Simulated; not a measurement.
According to r²SCAN in a plane-wave PAW code, BiTeBr in the trigonal phase (P3m1; Bi on 1a, Te on 1b, Br on 1c) relaxes to a = 4.317 Å, c = 6.865 Å. Bi has 6 nearest neighbours from 3.03 Å (octahedral); Te has 3 nearest neighbours from 3.03 Å (trigonal pyramidal); Br has 3 nearest neighbours from 3.11 Å (trigonal pyramidal). Its formation energy from the elements is -560 meV/atom, with no fitted shifts.

It is gapped at this level: 1.54 eV (indirect). The valence maximum lies on the H–A line, 88 % of the way from H and the conduction minimum at A.

The workflow started from a Materials Project entry (that database holds measured and hypothetical structures alike); the Crystallography Open Database copy checked does not list it. With Te and Br taken as one species the cell has the higher symmetry P-3m1, so it may be an ordered model of a mixed-site phase. Its standing as an ambient phase is unchecked. The cell was relaxed with r²SCAN under the symmetry of its start; its stability against distortions is not shown here. A crystal of weakly bound layers computed without a dispersion correction: the cell and the soft elastic constants depend strongly on that. The references are the lowest solids computed at this level, not always the standard phases. Scalar-relativistic: spin–orbit coupling is off unless named, which matters more the heavier the elements.

Potentials: the later of the program's two PAW sets.
